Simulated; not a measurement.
ZrN in space group Pm-3m (No. 221; Zr on 3c, N on 3d) under volume change, PBEsol (plane waves, PAW), scaled uniformly.

```csv
V (Å³/atom),E − E(relaxed) (meV/atom),P (GPa)
13.202,80.4,21.32
13.637,33.9,13.13
14.072,8.1,6.08
14.507,0.0,0.00
14.943,7.3,-5.23
15.378,27.8,-9.73
15.813,59.6,-13.60
```

What does a third-order Birch–Murnaghan fit give for V₀, B₀ and B′?

V₀ = 14.51 Å³/atom, B₀ = 187 GPa, B′ = 4.0.

The start of the workflow was typed in or built on a structure type; neither database checked (COD, Materials Project) lists it. It is not the phase usual at ambient conditions (space group No. 225). The cell was relaxed with PBEsol under the symmetry of its start; its stability against distortions is not shown here. The run is not spin-polarised. The volume moved by 17 % from the start of the relaxation.

Potentials: the earlier of the program's two PAW sets. The files were generated under PBE; for other functionals the program regenerates the frozen cores, and for LDA and PBEsol the local potential too.
